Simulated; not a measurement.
# Is this Ge₃PdF₄ stable against decomposition?

Computed with DFT PBE, scalar-relativistic, plane waves, PAW. All cells share a 420 eV cutoff and Γ-centred k meshes spaced at most about 0.3 Å⁻¹ (about 0.25 or finer for metals, 2π included). No spin polarisation.

Energies over the elements count from the elements' standard structures at the same level (F₂ as a molecule), with no fitted energy shifts.

All energies are static (0 K, no zero-point motion). Weakly bound directions are ill-defined at this level, which has no dispersion term (GeF2 P2_12_12_1).

The competitors are the elements and 13 reference phases of this chemical system (from databases or known types, among them Ge3F8, Ge5F12, Ge7F16, Ge8Pd21, GeF2, GeF4, GePd, GePd2), relaxed at the same level; other known phases may be missing.

The candidate was reached from: ordered mixture on the cation sites of rock salt.

```cif
data_structure
_symmetry_space_group_name_H-M 'P 1'
_symmetry_Int_Tables_number 1
_cell_length_a 5.0359
_cell_length_b 5.0359
_cell_length_c 5.0359
_cell_angle_alpha 90.000
_cell_angle_beta 90.000
_cell_angle_gamma 90.000
_cell_volume 127.71
loop_
_atom_site_label
_atom_site_type_symbol
_atom_site_fract_x
_atom_site_fract_y
_atom_site_fract_z
_atom_site_occupancy
Ge1 Ge 0.50000 0.00000 0.00000 1
Ge2 Ge 0.00000 0.50000 0.00000 1
Ge3 Ge 0.00000 0.00000 0.50000 1
Pd1 Pd 0.50000 0.50000 0.50000 1
F1 F 0.00000 0.50000 0.50000 1
F2 F 0.50000 0.00000 0.50000 1
F3 F 0.50000 0.50000 0.00000 1
F4 F 0.00000 0.00000 0.00000 1
```

Task: Into what would it decompose?

Result: Its formation energy is -0.690 eV/atom. The lowest competing mixture at this composition is this:

```csv
phase,space group,source,share of atoms,ΔE_f (eV/atom)
GeF2,P2_12_12_1 (No. 19),COD,0.7500,-2.095
GePd,Pnma (No. 62),Materials Project,0.2500,-0.456
```

The mixture lies at -1.685 eV/atom, and the candidate lies 1.00 eV/atom above it. The candidate matches no cell in the subsets of the Crystallography Open Database and the Materials Project at hand. The margin is far too high for a likely synthesis.
